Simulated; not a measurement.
CaCd$_{2}$P$_{2}$ in space group P-3m1 (No. 164; Ca on 1a, Cd on 2d, P on 2d) at seven volumes, PBEsol in a plane-wave PAW code, shape and atoms relaxed at each. One row is withheld.

| V (Å³/atom) | P (GPa) | gap on the k-mesh (eV) |
|---|---|---|
| 19.694 | ? | ? |
| 20.343 | 4.44 | 1.08 |
| 20.992 | 2.04 | 0.98 |
| 21.642 | 0.00 | 0.88 |
| 22.291 | -1.74 | 0.79 |
| 22.940 | -3.22 | 0.69 |
| 23.589 | -4.48 | 0.60 |

Fit the shown pressures and predict the withheld one.

Third-order Birch–Murnaghan: P = (3/2)B₀(x^(7/2) − x^(5/2))[1 + (3/4)(B′ − 4)(x − 1)] with x = (V₀/V)^(2/3). Least squares on the six rows gives V₀ = 21.641 Å³/atom, B₀ = 62.70 GPa, B′ = 4.36. At V = 19.694, x = 1.0649 and P = 7.26 GPa. The run itself gave 7.25 GPa.

Do the same for the gap.

A parabola in y = ln(V/V₀) gives E_g = 0.88 + (-3.2)y + (-1)y² eV; at y = -0.0943 that is 1.18 eV. The run gave 1.14 eV, so one smooth curve does not hold; the edges may move to other bands or points.

The workflow started from a Materials Project entry (that database holds measured and hypothetical structures alike); the Crystallography Open Database files this formula in space group No. 164, but the cells were not matched. Whether it is the stable phase at ambient conditions was not checked. The cell was relaxed with PBEsol under the symmetry of its start; whether a distortion lowers the energy is not shown. Spin–orbit coupling is left out wherever it is not named.

Potentials: the later of the program's two PAW sets.
